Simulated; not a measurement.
Sr₂TaNO₃ in space group Immm (No. 71; Pearson symbol oI14) at seven volumes, plane-wave PAW r²SCAN, shape and atoms relaxed at each. One row is withheld.

```tsv
V (Å³/atom)	P (GPa)	gap on the k-mesh (eV)
13.361	17.35	0.85
13.802	10.56	0.94
14.242	4.83	1.01
14.683	0.00	1.07
15.123	-4.03	1.11
15.564	?	?
16.004	-10.00	1.17
```

Problem. Fit the shown pressures and predict the withheld one.

Solution. Third-order Birch–Murnaghan: P = (3/2)B₀(x^(7/2) − x^(5/2))[1 + (3/4)(B′ − 4)(x − 1)] with x = (V₀/V)^(2/3). Least squares on the six rows gives V₀ = 14.685 Å³/atom, B₀ = 144.9 GPa, B′ = 5.06. At V = 15.564, x = 0.9620 and P = -7.27 GPa. The run itself gave -7.35 GPa.

Problem. Do the same for the gap.

Solution. A parabola in y = ln(V/V₀) gives E_g = 1.07 + (1.7)y + (-6)y² eV; at y = 0.0581 that is 1.15 eV. The run gave 1.15 eV.

The workflow started from a Materials Project entry (that database holds measured and hypothetical structures alike); the Crystallography Open Database copy checked does not list it. With N and O taken as one species the cell has the higher symmetry I4/mmm, so it may be an ordered model of a mixed-site phase. Whether it is the stable phase at ambient conditions was not checked. The r²SCAN relaxation kept the symmetry of its start; whether a distortion lowers the energy is not shown. No spin polarisation was allowed. Scalar-relativistic: spin–orbit coupling is off unless named, which matters more the heavier the elements.

Potentials: the later of the program's two PAW sets.
